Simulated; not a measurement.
hypothetical HfSi₂ (fluorite)

```
CELL_PARAMETERS angstrom
      0.00000     3.09152     3.09152
      3.09152     0.00000     3.09152
      3.09152     3.09152     0.00000
ATOMIC_POSITIONS crystal
  Hf 0.00000 0.00000 0.00000
  Si 0.25000 0.25000 0.25000
  Si 0.75000 0.75000 0.75000
```

The slice is a {100} plane (indices of the conventional cell) through the point (0.750, 0.750, 0.750) (fractional), spanned by u = [100] and v = [0 1 -1] in vectors of this cell: u (4.37 Å) and v (4.37 Å, at 90° to u). It covers one period; positions are fractions (u, v).

Level of theory: PBEsol (plane waves to 420 eV, PAW, scalar-relativistic). k mesh 13×13×13. Near the nuclei the fields are pseudised (PAW); where an atom keeps semicore shells as valence, they peak there. HfSi2 is run without spin polarisation. HfSi2 was placed on the fluorite prototype; in this space group it isn't among the measured cells at hand, so it is a hypothetical phase, unless it forms under other conditions. HfSi2 was relaxed with its symmetry unable to fall. Spin-orbit coupling is left out, though Hf is heavy. The PAW data are the program's earlier set.

**Question.** Predict the map of the electron localisation function (ELF) on the slice.

**Answer.** 
```tsv
v \ u	0.00	0.15	0.30	0.45	0.60	0.75	0.90
0.90	x	0.72	0.55	0.21	0.27	0.70	0.59
0.75	0.71	0.66	0.62	0.71	0.70	0.60	0.70
0.60	0.19	0.39	0.76	x	0.59	0.70	0.27
0.45	0.12	0.37	0.74	x	x	0.71	0.21
0.30	0.57	0.54	0.69	0.74	0.76	0.62	0.55
0.15	0.60	0.77	0.54	0.37	0.39	0.66	0.72
0.00	x	0.60	0.57	0.12	0.19	0.71	x
```

Values: electron localisation function (ELF). Points within 0.5 Å of a nucleus are blanked (x), as the pseudised field means little there.
